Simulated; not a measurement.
Unnamed-code input:

Unnamed-code input:
```yaml
crystal:
  lattice:
    - [-4.9190840927, 4.9190840927, 4.9190840927]
    - [4.9190840927, -4.9190840927, 4.9190840927]
    - [4.9190840927, 4.9190840927, -4.9190840927]
  atoms:
    - { symbol: Zn, position: [0.2778502739, 0.0282115872, 0.0492443456] }
    - { symbol: Zn, position: [0.7221497261, 0.9717884128, 0.9507556544] }
    - { symbol: Zn, position: [0.4789672416, 0.2286059283, 0.4507556544] }
    - { symbol: Zn, position: [0.5210327584, 0.7713940717, 0.5492443456] }
    - { symbol: Zn, position: [0.2221497261, 0.2713940717, 0.7503613134] }
    - { symbol: Zn, position: [0.7778502739, 0.7286059283, 0.2496386866] }
    - { symbol: Zn, position: [0.0210327584, 0.4717884128, 0.7496386866] }
    - { symbol: Zn, position: [0.9789672416, 0.5282115872, 0.2503613134] }
    - { symbol: Zn, position: [0.0492443456, 0.2778502739, 0.0282115872] }
    - { symbol: Zn, position: [0.9507556544, 0.7221497261, 0.9717884128] }
    - { symbol: Zn, position: [0.4507556544, 0.4789672416, 0.2286059283] }
    - { symbol: Zn, position: [0.5492443456, 0.5210327584, 0.7713940717] }
    - { symbol: Zn, position: [0.7503613134, 0.2221497261, 0.2713940717] }
    - { symbol: Zn, position: [0.2496386866, 0.7778502739, 0.7286059283] }
    - { symbol: Zn, position: [0.7496386866, 0.0210327584, 0.4717884128] }
    - { symbol: Zn, position: [0.2503613134, 0.9789672416, 0.5282115872] }
    - { symbol: Zn, position: [0.0282115872, 0.0492443456, 0.2778502739] }
    - { symbol: Zn, position: [0.9717884128, 0.9507556544, 0.7221497261] }
    - { symbol: Zn, position: [0.2286059283, 0.4507556544, 0.4789672416] }
    - { symbol: Zn, position: [0.7713940717, 0.5492443456, 0.5210327584] }
    - { symbol: Zn, position: [0.2713940717, 0.7503613134, 0.2221497261] }
    - { symbol: Zn, position: [0.7286059283, 0.2496386866, 0.7778502739] }
    - { symbol: Zn, position: [0.4717884128, 0.7496386866, 0.0210327584] }
    - { symbol: Zn, position: [0.5282115872, 0.2503613134, 0.9789672416] }
    - { symbol: N, position: [0.7316048937, 0.4816048937, 0.25] }
    - { symbol: N, position: [0.2683951063, 0.5183951063, 0.75] }
    - { symbol: N, position: [0.7683951063, 0.0183951063, 0.75] }
    - { symbol: N, position: [0.2316048937, 0.9816048937, 0.25] }
    - { symbol: N, position: [0.25, 0.7316048937, 0.4816048937] }
    - { symbol: N, position: [0.75, 0.2683951063, 0.5183951063] }
    - { symbol: N, position: [0.75, 0.7683951063, 0.0183951063] }
    - { symbol: N, position: [0.25, 0.2316048937, 0.9816048937] }
    - { symbol: N, position: [0.4816048937, 0.25, 0.7316048937] }
    - { symbol: N, position: [0.5183951063, 0.75, 0.2683951063] }
    - { symbol: N, position: [0.0183951063, 0.75, 0.7683951063] }
    - { symbol: N, position: [0.9816048937, 0.25, 0.2316048937] }
    - { symbol: N, position: [0.5, 0.0, 0.0] }
    - { symbol: N, position: [0.5, 0.5, 0.5] }
    - { symbol: N, position: [0.0, 0.0, 0.5] }
    - { symbol: N, position: [0.0, 0.5, 0.0] }
kpoints:
  mp_grid: { grid: [6, 6, 6] }
basis: { xc_grid: 2 }
hamiltonian:
  xc: pbe
  pseudopotentials: { kind: paw }
scf:
  occupations: { method: gaussian, width: 0.05 }
relax:
  f_tol: 0.01
  max_steps: 60
  cell: { stress_tol: 0.03 }
output: { eigenvalues: true }
```

Output (shortened):

```
Relaxation: its limit of steps is 60 (relax.max_steps)
Pseudopotentials: kind: paw
Pseudopotential: Zn, paw, valence charge 12
Pseudopotential: N, paw, valence charge 5
Functional definition: PBE
Crystal: 40 atoms, lattice volume = 476.116 Å³
Basis set: ecut = 420 eV, 9405 PW (Γ), exchange–correlation on 120×120×120 points (8 copies of the dense FFT grid, shifted against one another)
Bands: 224, of which v1, the nominal top of the filled ones, is band 184 counted from 1 (183 counted from 0)
Symmetry: 24 space group operations
Space group: Ia-3 (ITA 206), of the structure as read, at distance tolerance 7.8e-5 Å
k-points: 18 of 216
Initial wavefunctions: pseudopotential atomic-orbital guess
Eigensolver: davidson
Functional: x = pbe(κ = 0.804, μ = 0.2195149727645171), c = pbe(β = 0.06672455060314922)
all-band conjugate gradients solve this SCF's bands
SCF 1 converged in 8 iterations: F = -85795.615020 eV  dr2 = 6.85e-9
relax step   1: F+E_penalty+E_count = -85795.61501976 eV  Δ(F+E_penalty+E_count) = +0.000e0 eV  max|allowed force component| = 1.331e-3 eV/Å  Δτ_max = 0.0000 Å  P = +0.005 GPa  Ω = 476.116 Å³  (8 SCF iters, dr2 threshold 1.00e-7 eV, accepted)
Crystal: 40 atoms, lattice volume = 476.116 Å³
Initial density: handed on by an earlier stage of this run
Initial wavefunctions: pseudopotential atomic-orbital guess (no wavefunctions were taken with the density)
SCF 2 converged in 9 iterations: F = -85795.615020 eV  dr2 = 3.45e-15
relax step   2: F+E_penalty+E_count = -85795.61501976 eV  Δ(F+E_penalty+E_count) = -3.231e-9 eV  max|allowed force component| = 1.330e-3 eV/Å  Δτ_max = 0.0000 Å  P = +0.005 GPa  Ω = 476.116 Å³  stress off target by 5.29e-3 GPa  SCF on the basis re-selected at …
SCF converged after 9 iterations
Stability not checked: this state was not tested for a lower state beside it, because too few of the mixer's solves of this state at the end of the SCF gave a …
Free energy (F): -85795.615020 eV
Harris-Foulkes:  -85795.615020 eV  (|F-HF|=5.82e-11)
Internal energy: -85795.614396 eV  (E = F + TS)
E sigma→0 (E₀):  -85795.614708 eV
Entropy (-TS):   -0.000624 eV (-0.016 meV/atom)
Fermi energy:    9.603626 eV
--- Per-component energies (eV) ---
  E_band       = 1330.174423
  E_kinetic    = 5195.568044
  E_local      = -41172.046986  (includes V_loc(G=0)·N_el)
  E_nonlocal   = 15508.939381
  E_hartree    = 17060.577008
  E_xc         = -4241.609991
  E_vxc        = -2454.918574  (∫ρ·V_xc dr)
  E_paw        = -45926.654388  (= ΣΔE_a)
  E_vpaw       = -9868.514191  (= ΣTr[D̂ρ^β])
  E_aug_tail   = -0.007280  (compensation charges beyond the density's cutoff)
  E_ewald      = -32220.380184
  E_smearing   = -0.000624  (= −TS)
  E_closure    =  0.000000  (closes the sum)
  Σ components = -85795.615020   (vs F -85795.615020, Δ=0.00e0)
--- Forces (eV/Å), atoms counted from 1 ---
  atom   1  Zn    -0.00069932     0.00095394     0.00132959
  atom   2  Zn     0.00069932    -0.00095394    -0.00132959
  atom   3  Zn     0.00069932    -0.00095394     0.00132959
  atom   4  Zn    -0.00069932     0.00095394    -0.00132959
  atom   5  Zn    -0.00069932    -0.00095394    -0.00132959
  atom   6  Zn     0.00069932     0.00095394     0.00132959
  atom   7  Zn     0.00069932     0.00095394    -0.00132959
  atom   8  Zn    -0.00069932    -0.00095394     0.00132959
  atom   9  Zn     0.00132959    -0.00069932     0.00095394
  atom  10  Zn    -0.00132959     0.00069932    -0.00095394
  atom  11  Zn     0.00132959     0.00069932    -0.00095394
  atom  12  Zn    -0.00132959    -0.00069932     0.00095394
  atom  13  Zn    -0.00132959    -0.00069932    -0.00095394
  atom  14  Zn     0.00132959     0.00069932     0.00095394
  atom  15  Zn    -0.00132959     0.00069932     0.00095394
  atom  16  Zn     0.00132959    -0.00069932    -0.00095394
  atom  17  Zn     0.00095394     0.00132959    -0.00069932
  atom  18  Zn    -0.00095394    -0.00132959     0.00069932
  atom  19  Zn    -0.00095394     0.00132959     0.00069932
  atom  20  Zn     0.00095394    -0.00132959    -0.00069932
  atom  21  Zn    -0.00095394    -0.00132959    -0.00069932
  atom  22  Zn     0.00095394     0.00132959     0.00069932
  atom  23  Zn     0.00095394    -0.00132959     0.00069932
  atom  24  Zn    -0.00095394     0.00132959    -0.00069932
  atom  25  N      0.00000000     0.00000000     0.00008438
  atom  26  N      0.00000000     0.00000000    -0.00008438
  atom  27  N      0.00000000     0.00000000    -0.00008438
  atom  28  N      0.00000000     0.00000000     0.00008438
  atom  29  N      0.00008438     0.00000000     0.00000000
  atom  30  N     -0.00008438     0.00000000     0.00000000
  atom  31  N     -0.00008438     0.00000000     0.00000000
  atom  32  N      0.00008438     0.00000000     0.00000000
  atom  33  N      0.00000000     0.00008438     0.00000000
  atom  34  N      0.00000000    -0.00008438     0.00000000
  atom  35  N      0.00000000    -0.00008438     0.00000000
  atom  36  N      0.00000000     0.00008438     0.00000000
  atom  37  N      0.00000000     0.00000000     0.00000000
  atom  38  N      0.00000000     0.00000000     0.00000000
  atom  39  N      0.00000000     0.00000000     0.00000000
  atom  40  N      0.00000000     0.00000000     0.00000000
  max |Σ_I F_I| component: 3.14e-18 eV/Å
--- Stress (GPa, compression-positive) ---
        0.005285       0.000000       0.000000
        0.000000       0.005285       0.000000
        0.000000       0.000000       0.005285
  P = ⅓ Tr σ = 0.0053 GPa (0.053 kbar)
  The stress holds the Pulay correction. Without it, at fixed plane waves, as pw.x and ABINIT print it: P = -0.4709 GPa
  The stress includes an estimate of the error left by incomplete SCF convergence (largest component 0.0000 GPa).
--- Band table (eV; the first three rows and the last of 18) ---
  k-point 0: bands = ["-5.5715", "-4.5613", "-4.5613", "-4.5168", "-4.5168", "-4.5168", "-4.5026", "-4.5026", "-4.5026", "-4.3681", "-4.2471", "-4.2471", "-4.2471", "-4.0939", "-4.0939", "-3.9121", "2.0113", "2.0113", "2.0113", "2.4195", "2.4195", "2.4195", …
  k-point 1: bands = ["-5.5274", "-4.7157", "-4.6325", "-4.6164", "-4.5584", "-4.5352", "-4.4598", "-4.4317", "-4.3978", "-4.3246", "-4.2124", "-4.2110", "-4.1784", "-4.1224", "-4.1041", "-3.9297", "2.0260", "2.0381", "2.0417", "2.3715", "2.3726", "2.4141", …
  k-point 2: bands = ["-5.3999", "-4.9627", "-4.6987", "-4.6921", "-4.5924", "-4.5851", "-4.3963", "-4.3488", "-4.3127", "-4.2625", "-4.2019", "-4.1574", "-4.1552", "-4.1383", "-4.0787", "-3.9681", "2.0712", "2.1118", "2.1185", "2.2747", "2.3087", "2.3677", …
  k-point 17: bands = ["-4.9103", "-4.9103", "-4.9103", "-4.8494", "-4.8494", "-4.8494", "-4.4335", "-4.4335", "-4.4335", "-4.2300", "-4.0874", "-4.0874", "-4.0874", "-3.9537", "-3.9537", "-3.9537", "2.2210", "2.2210", "2.2210", "2.2601", "2.2601", "2.2601", …
  band table: 224 of 224 bands, residual norms ≤ 1.0e-3 eV
--- Relaxed structure (1 steps of the walk, 1 accepted, 1 SCFs on fresh bases) ---
  F+E_penalty+E_count = -85795.61501976 eV   max|allowed force component| = 1.330e-3 eV/Å   (the final SCF, on the basis selected at the relaxed cell)
to start a new deck from the relaxed geometry:
  cell:  # Å, volume = 476.1160 Å³
    - [-4.9190840927, 4.9190840927, 4.9190840927]
    - [4.9190840927, -4.9190840927, 4.9190840927]
    - [4.9190840927, 4.9190840927, -4.9190840927]
  atoms:
    - { symbol: Zn, position: [0.277850273875, 0.028211587225, 0.04924434560000002] }
    - { symbol: Zn, position: [0.7221497261250001, 0.9717884127750002, 0.9507556544] }
    - { symbol: Zn, position: [0.478967241625, 0.22860592827499993, 0.4507556543999999] }
    - { symbol: Zn, position: [0.521032758375, 0.7713940717249999, 0.5492443456] }
    - { symbol: Zn, position: [0.22214972612500003, 0.27139407172499996, 0.75036131335] }
    - { symbol: Zn, position: [0.777850273875, 0.728605928275, 0.24963868665] }
    - { symbol: Zn, position: [0.021032758375000044, 0.4717884127749999, 0.7496386866499999] }
    - { symbol: Zn, position: [0.9789672416249999, 0.528211587225, 0.25036131335] }
    - { symbol: Zn, position: [0.04924434560000002, 0.277850273875, 0.028211587225] }
    - { symbol: Zn, position: [0.9507556544, 0.722149726125, 0.971788412775] }
    - { symbol: Zn, position: [0.4507556543999999, 0.478967241625, 0.22860592827499993] }
    - { symbol: Zn, position: [0.5492443456, 0.521032758375, 0.7713940717249999] }
    - { symbol: Zn, position: [0.75036131335, 0.22214972612500003, 0.27139407172499996] }
    - { symbol: Zn, position: [0.24963868664999997, 0.7778502738749999, 0.728605928275] }
    - { symbol: Zn, position: [0.7496386866499999, 0.021032758375000044, 0.4717884127749999] }
    - { symbol: Zn, position: [0.25036131335, 0.9789672416249999, 0.528211587225] }
    - { symbol: Zn, position: [0.028211587225, 0.04924434560000002, 0.277850273875] }
    - { symbol: Zn, position: [0.9717884127749998, 0.9507556543999998, 0.722149726125] }
    - { symbol: Zn, position: [0.22860592827499993, 0.4507556543999999, 0.478967241625] }
    - { symbol: Zn, position: [0.7713940717249999, 0.5492443456, 0.521032758375] }
    - { symbol: Zn, position: [0.27139407172499996, 0.75036131335, 0.222149726125] }
    - { symbol: Zn, position: [0.7286059282750001, 0.24963868665000005, 0.777850273875] }
    - { symbol: Zn, position: [0.471788412775, 0.74963868665, 0.021032758375000044] }
    - { symbol: Zn, position: [0.528211587225, 0.25036131335, 0.9789672416249999] }
    - { symbol: N, position: [0.7316048936999999, 0.4816048937, 0.25] }
    - { symbol: N, position: [0.2683951063, 0.5183951063, 0.75] }
    - { symbol: N, position: [0.7683951063, 0.018395106299999995, 0.75] }
    - { symbol: N, position: [0.23160489369999993, 0.9816048936999999, 0.24999999999999994] }
    - { symbol: N, position: [0.25000000000000006, 0.7316048937, 0.4816048937] }
    - { symbol: N, position: [0.75, 0.2683951063000001, 0.5183951063000001] }
    - { symbol: N, position: [0.7499999999999999, 0.7683951062999999, 0.018395106299999995] }
    - { symbol: N, position: [0.24999999999999994, 0.23160489370000004, 0.9816048937000001] }
    - { symbol: N, position: [0.4816048937, 0.25, 0.7316048936999999] }
    - { symbol: N, position: [0.5183951063, 0.75, 0.2683951063] }
    - { symbol: N, position: [0.018395106299999995, 0.75, 0.7683951063] }
    - { symbol: N, position: [0.9816048937000001, 0.24999999999999994, 0.23160489370000004] }
    - { symbol: N, position: [0.5, 0.0, 0.0] }
    - { symbol: N, position: [0.5, 0.5, 0.5] }
    - { symbol: N, position: [0.0, 0.0, 0.5] }
    - { symbol: N, position: [0.0, 0.5, 0.0] }
```

Cost: about 8 core-minutes (a rough figure) on shared cores.

The cell was relaxed with PBE under the symmetry of its start.

Potentials: the later of the program's two PAW sets.

The unnamed code is a plane-wave DFT program.
